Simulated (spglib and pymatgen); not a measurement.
```cif
data_Cl4K2Pt
_chemical_formula_sum 'K2 Pt1 Cl4'
_space_group_name_H-M_alt 'P4/mmm'
_space_group_IT_number 123
_space_group_name_Hall '-P 4 2'
_cell_length_a 7.01463
_cell_length_b 7.01463
_cell_length_c 4.14656
_cell_angle_alpha 90.000
_cell_angle_beta 90.000
_cell_angle_gamma 90.000
loop_
_atom_site_label
_atom_site_type_symbol
_atom_site_symmetry_multiplicity
_atom_site_Wyckoff_symbol
_atom_site_fract_x
_atom_site_fract_y
_atom_site_fract_z
_atom_site_occupancy
K1 K 2 e 0.00000 0.50000 0.50000 1
Pt1 Pt 1 a 0.00000 0.00000 0.00000 1
Cl1 Cl 4 j 0.23346 0.23346 0.00000 1
```

### Question
Compute the powder pattern for Cu Kα radiation (λ = 1.54184 Å).

### Answer
Simulated powder pattern, Cu Kα, λ = 1.54184 Å (kinematic, ideal powder, no thermal factors, no anomalous dispersion; the 30 strongest lines at most, above 1 %, up to 2θ = 90°):

| 2θ (°) | d (Å) | I/Imax (%) | hkl |
|---|---|---|---|
| 12.62 | 7.015 | 100 | (100) |
| 17.88 | 4.960 | 12 | (110) |
| 21.43 | 4.147 | 24 | (001) |
| 24.95 | 3.570 | 43 | (101) |
| 25.39 | 3.507 | 7.9 | (200) |
| 28.05 | 3.181 | 57 | (111) |
| 28.45 | 3.137 | 23 | (210) |
| 35.90 | 2.502 | 25 | (211) |
| 36.22 | 2.480 | 31 | (220) |
| 42.47 | 2.128 | 15 | (221) |
| 43.66 | 2.073 | 9.3 | (002) |
| 44.48 | 2.037 | 5.0 | (301) |
| 45.63 | 1.988 | 8.6 | (102) |
| 46.43 | 1.956 | 27 | (311) |
| 46.69 | 1.946 | 10 | (320) |
| 51.91 | 1.761 | 15 | (321) |
| 52.16 | 1.754 | 10 | (400) |
| 52.94 | 1.730 | 8.5 | (212) |
| 53.89 | 1.701 | 5.2 | (410) |
| 57.02 | 1.615 | 5.9 | (401) |
| 57.98 | 1.591 | 15 | (222) |
| 58.65 | 1.574 | 8.1 | (411) |
| 60.26 | 1.536 | 6.8 | (331) |
| 65.83 | 1.419 | 7.3 | (322) |
| 70.31 | 1.339 | 8.0 | (402) |
| 70.92 | 1.329 | 6.4 | (501)+(431) |
| 71.77 | 1.315 | 4.5 | (412) |
| 72.37 | 1.306 | 7.5 | (511) |
| 82.17 | 1.173 | 5.0 | (313) |
| 83.13 | 1.162 | 4.3 | (502)+(432) |

Structure: Materials Project mp-22934, relaxed with DFT. Analysis: spglib and pymatgen, 0.01 Å.
